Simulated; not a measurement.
# AcS (PtS-type structure)

Computed with an electronic-structure code (plane waves, PAW, 600 eV cutoff): PBE, scalar-relativistic, no spin polarisation, Γ-centred 8×8×6 mesh, 0.05 eV Gaussian smearing; PAW files: the program's generated set soft_2.

```
Ac S
1.0
     4.53328    0.00000    0.00000
     0.00000    4.53328    0.00000
     0.00000    0.00000    7.53478
Ac S
2 2
Direct
  0.00000 0.50000 0.00000
  0.50000 0.00000 0.50000
  0.00000 0.00000 0.25000
  0.00000 0.00000 0.75000
```

The structure was built from a prototype; whether the compound forms in it isn't claimed.

The cell above was scaled in volume, and shape and atoms were relaxed at each volume within its symmetry. Energies are counted from the cell above.

Cell and atoms are those of this level's equilibrium.

```json
{"V (Å³/atom)": "36.582", "ΔE (meV/atom)": "17.27", "P from the stress (GPa)": "2.69"}
{"V (Å³/atom)": "37.163", "ΔE (meV/atom)": "8.98", "P from the stress (GPa)": "1.90"}
{"V (Å³/atom)": "37.937", "ΔE (meV/atom)": "2.21", "P from the stress (GPa)": "0.92"}
{"V (Å³/atom)": "38.711", "ΔE (meV/atom)": "0.00", "P from the stress (GPa)": "0.04"}
{"V (Å³/atom)": "39.485", "ΔE (meV/atom)": "1.87", "P from the stress (GPa)": "-0.80"}
{"V (Å³/atom)": "40.260", "ΔE (meV/atom)": "7.46", "P from the stress (GPa)": "-1.52"}
{"V (Å³/atom)": "41.421", "ΔE (meV/atom)": "22.08", "P from the stress (GPa)": "-2.50"}
{"V (Å³/atom)": "42.582", "ΔE (meV/atom)": "43.32", "P from the stress (GPa)": "-3.35"}
```

Task: Do the energies and the pressures agree? Compare −ΔE/ΔV between neighbouring points (1 meV/Å³ = 0.1602 GPa) with the mean of their pressures.

Result: 
| interval (Å³/atom) | −ΔE/ΔV (GPa) | mean P (GPa) |
| --- | --- | --- |
| 36.58 to 37.16 | 2.3 | 2.3 |
| 37.16 to 37.94 | 1.4 | 1.4 |
| 37.94 to 38.71 | 0.5 | 0.5 |
| 38.71 to 39.49 | -0.4 | -0.4 |
| 39.49 to 40.26 | -1.2 | -1.2 |
| 40.26 to 41.42 | -2.0 | -2.0 |
| 41.42 to 42.58 | -2.9 | -2.9 |
They differ by 0.02 GPa at most.

Task: What do the two routes give for V0, B0 and B0′?

Result: A third-order Birch–Murnaghan fit of the energies: V0 = 38.73 Å³/atom, B0 = 42 GPa, B0′ = 3.8. A polynomial of P in ln V, with B = −dP/d ln V at P = 0: V0 = 38.74 Å³/atom, B0 = 42 GPa, B0′ = 3.6.

B0·V0 = 42.3 GPa × 38.73 Å³ = 10.22 eV/atom sets the scale: near the minimum ΔE ≈ ½ B0 V0 x², with x = V/V0 − 1, and a pressure of 0.4 GPa squeezes the volume by about 1 %. At the ends of the curve: x = −5.6 % predicts 15.8 meV/atom and the run gives 17.3; x = +9.9 % predicts 50.5 meV/atom and the run gives 43.3. Compression costs more and expansion less than the parabola says, since the crystal stiffens as it shrinks; B0′ measures that.

No spin–orbit coupling, a notable omission for heavy elements. The run is a metal.

Wall-clock times with 4 atoms in the input, where recorded: PBE fixed-volume relaxation (7 runs), 41 to 65 s each; PBE single point, 88 s. They ran on 2 threads (processor not recorded). The times give a sense of scale, and aren't a controlled comparison. The program was a development build.
